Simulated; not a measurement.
TiS2:
```
TiS2
1.0
    3.41480     0.00000     0.00000
   -1.70740     2.95731     0.00000
    0.00000     0.00000     5.78908
Ti S
1 2
Cartesian
  0.00000   0.00000   0.00000
  0.00000   1.97154   1.40171
  1.70740   0.98577   4.38737
```

Relaxed with r²SCAN+D4.

Give the optical modes at the zone centre with their infrared activity from DFPT, DFT-r²SCAN+D4 with PAW potentials.

Transverse frequencies, without the LO–TO term; a row sums one degenerate level.

```
ω (cm⁻¹)  degeneracy  IR ((D/Å)²/amu)     activity  symmetry
--------  ----------  ---------------  -----------  --------
100                2           109.21           IR        Eu
250                2             0.00  IR-inactive        Eg
342                1             0.00  IR-inactive       A1g
377                1             3.19           IR       A2u
```

How high does the top mode go among those that the LO–TO term moves?

332 cm⁻¹ for q along x, 332 cm⁻¹ for q along y, 397 cm⁻¹ for q along z.

Space group P-3m1 (CdI2 type). The cell was relaxed with r²SCAN+D4 under the symmetry of its start; phonons on a q-mesh show no instability. No spin polarisation was allowed.

Potentials: the later of the program's two PAW sets.
